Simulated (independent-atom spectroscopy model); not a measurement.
# Electron backscattering and penetration of Tb₂AlFe₃

Material: Tb₂AlFe₃, density 8.461 g/cm³ (from a DFT-relaxed cell). Monte Carlo simulation with 6000 electron tracks, free-atom Dirac elastic cross sections and the Joy-Luo stopping power; no straggling, secondaries or channelling.

Input settings:

```yaml
task: "sem"
elements: ["Tb", "Al", "Fe"]
counts: [2, 1, 3]
density: 8.461   # g/cm^3
beam_energy: [5, 10, 25]   # keV
tilt: 45   # deg
```

Beam tilt 45° from the normal.

```
beam (keV)  backscatter coefficient  mean exit energy / beam energy  depth holding 99 % of tracks (nm)  median deposition depth (nm)  radius holding 90 % of exits (nm)
         5                     0.46                            0.74                                120                            32                                 70
        10                     0.48                            0.77                                350                            95                                200
        25                     0.49                            0.77                               1500                           420                                890
```

Run: 1.2 s of CPU time on 1 thread of Intel(R) Xeon(R) Processor @ 2.60GHz (shared host), peak memory 0.87 GiB.
